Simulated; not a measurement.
**Question.** LaGa₂ in space group P6/mmm (No. 191; La on 1a, Ga on 2d) is relaxed with PBE in a plane-wave PAW code. What lattice parameters of the conventional cell result?

**Answer.** a = 4.332 Å, c = 4.459 Å.

The first step of the workflow began from a Materials Project structure, measured or hypothetical; the Crystallography Open Database files this formula in space group No. 191, but the cells were not matched. Whether it is the stable phase at ambient conditions was not checked. The cell was relaxed with PBE under the symmetry of its start; of distortions, only those at the zone centre were tested. Axis ratios of metals converge slowly with the k-mesh, so a and c are less sure than the volume. Spin–orbit coupling is left out wherever it is not named.

Potentials: the later of the program's two PAW sets.
